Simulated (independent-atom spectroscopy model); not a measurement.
# X-ray reflectivity of IrO₂ / LiNbO₃ / MgO / InP

Simulated: specular X-ray reflectivity by Parratt recursion with Névot-Croce roughness and Henke factors; no beam divergence or background; θ is the grazing angle of incidence, not 2θ. Photon energy 8047.8 eV; layers from the top.

| layer | density (g/cm³) | thickness (nm) | roughness of its top (nm) |
| --- | --- | --- | --- |
| IrO₂ | 10.82 | 7.93 | 0.77 |
| LiNbO₃ | 4.38 | 6.41 | 0.29 |
| MgO | 3.29 | 44.9 | 0.34 |
| InP | 4.81 | substrate | 0.95 |

(θ (°), log₁₀ R): (0.070, -0.01), (0.090, -0.02), (0.110, -0.02), (0.130, -0.02), (0.150, -0.03), (0.170, -0.03), (0.190, -0.04), (0.210, -0.04), (0.230, -0.05), (0.250, -0.06), (0.270, -0.08), (0.290, -0.09), (0.310, -0.10), (0.330, -0.16), (0.350, -0.17), (0.370, -0.22), (0.390, -0.30), (0.410, -0.33), (0.430, -0.43), (0.450, -0.54), (0.470, -0.59), (0.490, -0.71), (0.510, -0.86), (0.530, -0.93), (0.550, -1.06), (0.570, -1.28), (0.590, -1.41), (0.610, -1.55), (0.630, -1.87), (0.650, -2.18), (0.670, -2.37), (0.690, -2.90), (0.710, -3.29), (0.730, -2.82), (0.750, -2.75), (0.770, -2.55), (0.790, -2.31), (0.810, -2.28), (0.830, -2.30), (0.850, -2.24), (0.870, -2.21), (0.890, -2.28), (0.910, -2.36), (0.930, -2.37), (0.950, -2.42), (0.970, -2.56), (0.990, -2.67), (1.010, -2.71), (1.030, -2.82), (1.050, -3.02)

The reflectivity stays below one half from 0.39° on. Away from its ends the grid shows 2 minima deeper than 0.02 in log₁₀ R, and log₁₀ R is -3.0 at 1.05°. Above the critical angle this step would barely resolve the fastest fringes.
